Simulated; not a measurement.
input.yaml:

```yaml
crystal:
  lattice:
    - [3.7364700037, 0.0, 0.0]
    - [0.0, 3.7738347037, 0.0]
    - [0.0, 0.0, 3.7364700037]
  atoms:
    - { symbol: Pa, position: [0.0, 0.0, 0.0], spin: 0.92 }
    - { symbol: Te, position: [0.5, 0.5, 0.5] }
basis:
  ecutwfc: 420
  ecutrho_ratio: 4
kpoints:
  mp_grid: { grid: [10, 10, 10] }
hamiltonian:
  xc: pbe
scf:
  occupations: { method: gaussian, width: 0.05 }
output:
  forces: true
  stress: true
  eigenvalues: true
  populations: true
magnetization:
  spin_polarized: true
```

This is a trial structure: such lanthanide and actinide compounds mostly take the rock-salt structure.

Question: Predict the main results.

Answer: Pressure -0.9 GPa, gap on the mesh zero (metallic), site spin moments Pa 0.85 μB (PBE, scalar-relativistic).

Output, machine lines left out:

```
band count auto-derived: 24 (N_el = 29.0; filled up to band 15; 19 by the electrons, moments and atoms)
Pseudopotentials: kind: paw
Pseudopotential: Pa, paw, valence charge 13, recommended cutoff 420 eV (normal), Pa.paw
Pseudopotential: Te, paw, valence charge 16, recommended cutoff 420 eV (normal), Te.paw
Crystal: 2 atoms, lattice volume = 52.687 Å³
Basis set: ecut = 420 eV, 1021 PW (Γ), exchange–correlation on 50×54×50 points (8 copies of the dense FFT grid, shifted against one another)
Bands: 24, of which v1, the nominal top of the filled ones, is band 15 counted from 1 (14 counted from 0)
Symmetry: 16 space group operations
Space group: P4/mmm (ITA 123), of the structure as read, at distance tolerance 3.7e-5 Å
Magnetic group: BNS 123.339 (UNI 999), of the structure as read, at distance tolerance 3.7e-5 Å
k-points: 126 of 1000
Initial density: superposition of atomic densities (chi_scale 0.1, normalization cell)
Starting moments: Σ|m| = 0.92 μB on 1 of 2 sites
Initial wavefunctions: pseudopotential atomic-orbital guess
Functional: x = pbe(κ = 0.804, μ = 0.21951), c = pbe(β = 0.06672)
iter 1 solved again at ethr=1.27e-3 eV; its pass at ethr=3.10e-3 eV (dr2=3.69e-1 eV) is discarded
```

SCF trace (energy estimate counted from the last row):
| iteration | ΔE (eV) | density residual (eV) | M (μB) |
| --- | --- | --- | --- |
| 1 | -0.144 | 3.71e-1 | 0.730 |
| 2 | -0.065 | 2.11e-1 | 0.751 |
| 3 | 0.021 | 5.98e-3 | 0.827 |
| 4 | 0.009 | 3.09e-3 | 0.896 |
| 5 | 1.4e-03 | 6.46e-4 | 0.996 |
| 6 | 9.0e-05 | 4.82e-5 | 1.058 |
| 7 | 1.7e-05 | 2.04e-6 | 1.057 |
| 8 | 2.0e-06 | 5.73e-7 | 1.060 |
| 9 | 1.0e-06 | 7.87e-8 | 1.062 |
| 10 | 0.000 | 2.31e-9 | 1.062 |
| 11 | 0.000 | 7.92e-10 | 1.062 |

```
SCF 1 converged in 11 iterations: F = -20629.039432 eV  dr2 = 7.92e-10
the search or the solves at the SCF's close seem to have found levels that the self-consistency loop had missed (the run counts 1). By its estimate they hold under 1e-12 electrons; where the run keeps them, the occupations were computed again with them
SCF converged after 11 iterations
Magnetization: 1.0624 μB (15.0312 up, 13.9688 down)
Absolute magnetization: 1.1075 μB (∫|ρ↑−ρ↓|, with the PAW one-centre terms)
Per-site moments (μB) at R_I (Å): [(0.85157, 1.33926), (-0.01540, 1.33926)]
Free energy (F): -20629.039432 eV
E sigma→0 (E₀):  -20629.036613 eV
Entropy (-TS):   -0.005637 eV (-2.818 meV/atom)
Fermi energy:    16.488119 eV
--- Per-component energies (eV) ---
  E_band       = -144.063550
  E_kinetic    = 429.295787
  E_local      = -1311.299435  (includes V_loc(G=0)·N_el)
  E_nonlocal   = -116.560677
  E_hartree    = 811.006755
  E_xc         = -359.227095
  E_vxc        = -282.508291  (∫ρ·V_xc dr)
  E_paw        = -17125.691133  (= ΣΔE_a)
  E_vpaw       = -485.004372  (= ΣTr[D̂ρ^β])
  E_aug_tail   = -0.000166  (compensation charges beyond the density's cutoff)
  E_ewald      = -2956.557830
  E_smearing   = -0.005637  (= −TS)
--- Forces (eV/Å), atoms counted from 1 ---
  atom   1  Pa     0.00000000     0.00000000     0.00000000
  atom   2  Te     0.00000000     0.00000000     0.00000000
--- Stress (GPa, compression-positive) ---
       -0.550928       0.000000       0.000000
        0.000000      -1.541052       0.000000
        0.000000       0.000000      -0.550928
  P = ⅓ Tr σ = -0.8810 GPa (-8.810 kbar)
--- Band table (eV; the first three rows and the last of 252) ---
  k-point 0 ↑: bands = ["-26.0125", "-21.0304", "-21.0304", "-21.0289", "-21.0264", "-21.0260", "-2.3013", "-2.2609", "-2.2609", "3.1929", "14.2632", "14.2891", "14.3994", "14.5043", "14.5043", "16.6762", "16.7091", "16.7091", "16.9863", "18.1038", "18.1568", "18.1568", "18.4678", "19.8449"]
  k-point 1 ↑: bands = ["-26.0092", "-21.0307", "-21.0304", "-21.0292", "-21.0263", "-21.0251", "-2.3733", "-2.2906", "-2.2504", "3.3482", "13.5211", "14.3257", "14.3298", "14.4374", "14.9010", "16.6712", "16.6818", "16.7166", "16.9667", "17.9066", "17.9625", "18.0093", "19.2736", "19.8942"]
  k-point 2 ↑: bands = ["-26.0005", "-21.0315", "-21.0303", "-21.0300", "-21.0262", "-21.0226", "-2.6464", "-2.2624", "-2.2229", "3.7568", "12.2651", "14.1223", "14.2508", "14.5048", "15.5261", "16.5550", "16.6961", "16.7359", "16.9177", "17.6049", "17.6534", "18.2093", "20.0237", "20.4803"]
  k-point 125 ↓: bands = ["-25.4466", "-21.0412", "-21.0412", "-21.0401", "-21.0176", "-21.0159", "-2.3958", "-2.3958", "-2.3620", "5.4143", "10.5709", "10.5709", "10.5934", "17.2698", "17.2698", "17.2936", "17.6379", "17.6379", "17.6566", "17.6994", "21.3357", "21.4154", "21.4154", "23.2598"]
--- Löwdin populations: 2 sites ---
  site symbol       q [e]    m [muB]
     0     Pa     13.5234     1.1015
     1     Te     15.4153    -0.0472
```

These numbers lack spin–orbit coupling. Site moments are of spin, integrated over atomic spheres.

Two timed runs behind this (inputs of 2 atoms) took 11 s of wall time each, on 2 threads of AMD EPYC 9R45 (Zen 5). For example: PBE single point, 11 s. Launch command: `dft run input.yaml --threads 2 --pin off --max-ram 3072MiB --backend cpu --events-out ev --progress --plain --runs-dir out`. The hosts were shared with other jobs. The program was a development build.
